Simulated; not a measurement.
A starting guess for YSi$_{2}$Ru$_{2}$:

```xyz
5
Lattice="-2.0779 2.0779 4.7686 2.0779 -2.0779 4.7686 2.0779 2.0779 -4.7686" Properties=species:S:1:pos:R:3 pbc="T T T"
Y      0.0000     0.0000     0.0000
Ru     0.0000     2.0779     2.3843
Ru     2.0779     0.0000     2.3843
Si     0.0000     0.0000     3.5764
Si     0.0000     0.0000     5.9607
```

Q: What pressure and largest force component does the unnamed program at the r²SCAN level (PAW) find here?

A: -1.3 GPa and 1.33 eV/Å.

Q: Cell and atoms are relaxed under the start's symmetry. What changes?

A: The volume grows by 0.4 % and the energy changes by -19 meV/atom; space group I4/mmm. Structure at the end of this first relaxation, on a coarse k-mesh:
```xyz
5
Lattice="-2.0826 2.0826 4.7667 2.0826 -2.0826 4.7667 2.0826 2.0826 -4.7667" Properties=species:S:1:pos:R:3 pbc="T T T"
Y      0.0000     0.0000     0.0000
Ru     0.0000     2.0826     2.3834
Ru     2.0826     0.0000     2.3834
Si     0.0000     0.0000     3.4988
Si     0.0000     0.0000     6.0347
```

The workflow started from an entry of the Crystallography Open Database (COD). Whether it is the stable phase at ambient conditions was not checked. The cell was relaxed with r²SCAN under the symmetry of its start; its stability against distortions is not shown here. No spin polarisation was allowed.

Potentials: the later of the program's two PAW sets.
